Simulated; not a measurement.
# How far is this TePd from the hull?

Level of theory: DFT PBE, scalar-relativistic, plane waves, PAW. Settings: cutoff 420 eV, Γ-centred meshes spaced at most about 0.3 Å⁻¹, and about 0.25 Å⁻¹ or finer for metals (2π included), Gaussian smearing. No spin polarisation.

Energies over the elements count from the elements' standard structures at the same level, with no fitted energy shifts.

These are static total energies at zero pressure. Weakly bound directions are ill-defined at this level, which has no dispersion term (P4mm), and this can change margins and order among such cells. These runs have no spin–orbit coupling, which can matter for Te. The reference form of Te is held partly by dispersion forces, which this level lacks.

The competitors are the elements and 7 reference phases of this chemical system (from databases or known types: Te2Pd, Te2Pd3, Te3Pd13, Te4Pd9, Te7Pd20, TePd, TePd3), relaxed at the same level; other known phases may be missing.

The candidate was reached from: random cell.

```cif
data_structure
_symmetry_space_group_name_H-M 'P 1'
_symmetry_Int_Tables_number 1
_cell_length_a 3.5225
_cell_length_b 3.5225
_cell_length_c 4.2805
_cell_angle_alpha 90.000
_cell_angle_beta 90.000
_cell_angle_gamma 90.000
_cell_volume 53.11
loop_
_atom_site_label
_atom_site_type_symbol
_atom_site_fract_x
_atom_site_fract_y
_atom_site_fract_z
_atom_site_occupancy
Te1 Te 0.50000 0.50000 0.15166 1
Pd1 Pd 0.00000 0.00000 0.38740 1
```

Question: Where does it stand against these competitors?

Answer: Not the lowest form: another structure of the same formula lies lower. Its formation energy is -0.079 eV/atom. The lowest competing phase at this composition is this:

```
phase         space group             source  share of atoms  ΔE_f (eV/atom)
 TePd  P6_3/mmc (No. 194)  Materials Project          1.0000          -0.350
```

The candidate lies 0.27 eV/atom above this phase. The candidate matches no cell in the subsets of the Crystallography Open Database and the Materials Project at hand. The margin is far too high for a likely synthesis.
